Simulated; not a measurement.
Given:

NaCl:
```
NaCl
1.0
    0.00000     2.80096     2.80096
    2.80096     0.00000     2.80096
    2.80096     2.80096     0.00000
Na Cl
1 1
Direct
  0.00000   0.00000   0.00000
  0.50000   0.50000   0.50000
```

This is the PBEsol-relaxed structure.

**Question.** All from PBEsol (plane waves, PAW), unless another level is named. Estimate the Born charges (a third of the trace).

**Answer.** Na +1.09, Cl -1.09 e.

**Question.** Next, the static dielectric constant ε0 (ions relaxed, cell fixed)?

**Answer.** 6.02.

**Question.** Predict the electronic dielectric constant ε∞ (DFPT).

**Answer.** 2.56.

Space group Fm-3m (rock salt). Symmetry was held in the PBEsol relaxation; phonons on a q-mesh show no instability.

Potentials: the earlier of the program's two PAW sets. The files were generated under PBE; for other functionals the program regenerates the frozen cores, and for LDA and PBEsol the local potential too.
